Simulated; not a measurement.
Polymorphs of Ba₂ZnTe₃

The calculation used DFT PBE, scalar-relativistic, plane waves, PAW. All cells share a 420 eV cutoff and Γ-centred k meshes spaced at most about 0.3 Å⁻¹ (about 0.25 or finer for metals, 2π included). No spin polarisation.

Formation energies are uncorrected and refer to the elements' standard structures at the same level.

Temperature and zero-point effects are left out. Only the structures computed here compete, so a lower one can exist. Spin–orbit coupling, which can matter for Te, is left out. Kohn–Sham gaps at this level usually fall short of measured ones. The missing spin–orbit coupling can work the other way here. The reference form of Te is held partly by dispersion forces, which this level lacks.

Invented guesses were relaxed alike, and ends that match in structure were merged. ΔE counts from the first row. Coordination counts Te atoms around Ba and Zn (those within 1.25 times the shortest such distance or 1.15 times the sum of covalent radii; a plus sign parts nearer from farther groups; the shortest distance is added where it is long for a bond). The ends were matched against large subsets of the Crystallography Open Database and the Materials Project, so a missing match doesn't prove that a structure is unreported.

```tsv
#	reached from	type and space group	atoms	Å³/atom	coordination	ΔE (meV/atom)	gap on mesh (eV)	in databases
1	Sn3Te2Se type (P-3m1)	P-3m1 (No. 164)	6	36.8	Ba 6, Zn 6 from 3.1 Å	0	0.68	no match
2	Mg3HgAu2 type (P4/mmm)	P4/mmm (No. 123)	6	34.7	Ba 8, Zn 8 from 3.5 Å	170	0.00	no match
3	Zr2Sb3Pd type (P-4m2)	P-4m2 (No. 115)	6	37.1	Ba 7, Zn 4+4 from 3.4 Å	194	0.00	no match
4	Nd2Al3Ga type (R-3m)	R-3m (No. 166)	6	36.8	Ba 3, Zn 6	315	0.00	no match
5	CeCo3B2 type (P6/mmm)	P6/mmm (No. 191)	6	47.0	Ba 6, Zn 12 from 4.7 Å	404	0.00	no match
```

The lowest: Space group P-3m1 (No. 164), trigonal, a = 4.704 Å, c = 11.530 Å. Ba is surrounded by 6 Te at 3.47–3.48 Å; Zn is surrounded by 6 Te at 3.07 Å; around Te on a site of symmetry -3m lie 6 Ba at 3.47 Å; Te on a site of symmetry 3m has 3 Zn at 3.07 Å, 3 Ba at 3.48 Å and 3 Te at 3.95 Å. Its energy over the elements is −1.142 eV/atom. Whether it is stable depends on the other phases of the system, which aren't compared here. An observed structure of this formula, if there is one, may be missing.

```
Ba Zn Te
1.0
     4.70359    0.00000    0.00000
    -2.35180    4.07343    0.00000
     0.00000    0.00000   11.53017
Ba Zn Te
2 1 3
Cartesian
  0.0000 2.7156 7.9220
  2.3518 1.3578 3.6081
  0.0000 0.0000 0.0000
  0.0000 0.0000 5.7651
  0.0000 2.7156 1.4332
  2.3518 1.3578 10.0970
```

The second: Space group P4/mmm (No. 123), tetragonal, a = 4.492 Å, c = 10.315 Å. Around Ba lie 1 Zn at 3.17 Å and 8 Te at 3.61–3.75 Å; Zn is surrounded by 2 Ba at 3.17 Å and 8 Te at 3.49 Å; Te on a site of symmetry 4mm has 1 Te at 2.91 Å, 4 Zn at 3.49 Å, 4 Ba at 3.61 Å and 1 Te at 3.70 Å; Te on a site of symmetry 4/mmm has 2 Te at 3.70 Å, 8 Ba at 3.75 Å and 4 Te at 4.49 Å. Counting Te atoms around Ba and Zn, the first has Ba 6, Zn 6 from 3.1 Å and the second has Ba 8, Zn 8 from 3.5 Å. The second holds Te–Te pairs (shortest 2.91 Å); in the first the shortest Te–Te distance is 3.95 Å. Cells relaxed within their symmetry can be saddle points.

```yaml
crystal:
  lattice:
    - [4.49210, 0.00000, 0.00000]
    - [0.00000, 4.49210, 0.00000]
    - [0.00000, 0.00000, 10.31550]
  atoms:
    - { symbol: Ba, position: [0.00000, 0.00000, 0.30695] }
    - { symbol: Ba, position: [0.00000, 0.00000, 0.69305] }
    - { symbol: Zn, position: [0.00000, 0.00000, 0.00000] }
    - { symbol: Te, position: [0.50000, 0.50000, 0.14114] }
    - { symbol: Te, position: [0.50000, 0.50000, 0.50000] }
    - { symbol: Te, position: [0.50000, 0.50000, 0.85886] }
```

Some structure types and database cells were kept out of the candidates from the start, so a known form may be missing.
